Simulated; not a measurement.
Relaxed candidate structures of PtSe₂:

A. P6/mmm (No. 191), hP6; a = 7.3670 Å, b = 7.3670 Å, c = 2.9646 Å, α = 90.00°, β = 90.00°, γ = 120.00°; Pt 2d (0.333, 0.667, 0.500); Se 1b (0.000, 0.000, 0.500); Se 3f (0.000, 0.500, 0.000); ferromagnetic

B. Pnnm (No. 58), oP6, AFLOW prototype AB2_oP6_58_a_g (as in Fe2C); a = 5.536 Å, b = 5.906 Å, c = 3.856 Å, α = β = γ = 90.00°; Pt 2b (0.000, 0.000, 0.500); Se 4g (0.263, 0.126, 0.000); non-magnetic

C. P3₁21 (No. 152), hP9; a = b = 5.459 Å, c = 8.094 Å, α = β = 90.00°, γ = 120.00°; Pt 3b (0.389, 0.389, 0.500); Se 6c (0.492, 0.382, 0.207); non-magnetic

Order them by energy per atom (lowest first) at the level r2SCAN (plane waves to 500 eV, PAW, scalar-relativistic).

B (reference), C (+0.04 eV/atom), A (+0.68 eV/atom)

The lowest structure calculated, P6₃mc, hP6, non-magnetic, is not among these; it lies 0.23 eV/atom below the lowest of them. 2 runs with a doubtful electronic state, a coarser numerical grid, an end not at rest or a source that can't be used are left out. 2 generated cells of layers, chains or molecules, poorly bound without dispersion, are left out. Each run could gain symmetry but not lose that of its start, so entries can be saddle points. All of these are generated cells (placed on structure types, drawn at random, substituted or restacked) that were not matched to a known phase here. Each structure is listed in the lowest spin state found for it. Energies are at zero temperature and pressure, without zero-point motion. Spin states reached: ferromagnetic, non-magnetic; non-magnetic ones ran without spin or lost their moments; spin orders were not searched systematically. Spin-orbit coupling is missing; with elements this heavy it can move band edges by tenths of an eV or more. Gaps of cells over 8 atoms come from the SCF mesh and high-symmetry points alone.
